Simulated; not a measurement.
Ti2COS:
```
CELL_PARAMETERS angstrom
      3.09969     0.00000     0.00000
     -1.54984     2.68441     0.00000
      0.00000     0.00000    36.00000
ATOMIC_POSITIONS crystal
  O  0.00000 0.00000 0.43145
  Ti 0.33333 0.66667 0.45509
  C  0.66667 0.33333 0.49178
  Ti 0.00000 0.00000 0.52491
  S  0.33333 0.66667 0.56855
```
Free-standing layer in the xy plane with vacuum along z and no interaction between images.

Relaxed with r²SCAN+D4. Special points in fractions of this cell's reciprocal vectors: Γ (0.000, 0.000, 0.000); M (0.500, 0.000, 0.000); K (0.333, 0.333, 0.000).

Task: List the band energies nearest the Fermi level at these points for r²SCAN+D4 (plane waves, PAW).

Result: In eV from the Fermi level; about four levels below and three above (degenerate sets whole), none deeper than 8.9 eV; points with the same levels are listed once.

| k | below | above |
|---|---|---|
| Γ | -4.19 -2.25 -2.25 -1.38 | 0.51 0.51 0.74 0.74 |
| M | -2.72 -1.96 -0.95 -0.08 | 1.55 1.90 2.20 |
| K | -3.97 -3.16 -2.91 -2.64 | 1.19 1.38 2.33 |

Space group P3m1 (Janus MXene-type). The layer was typed in or built on a layer type; whether it exists free-standing was not checked. The r²SCAN+D4 relaxation kept the symmetry of its start; whether a distortion lowers the energy is not shown. No spin polarisation was allowed.

Potentials: the later of the program's two PAW sets.
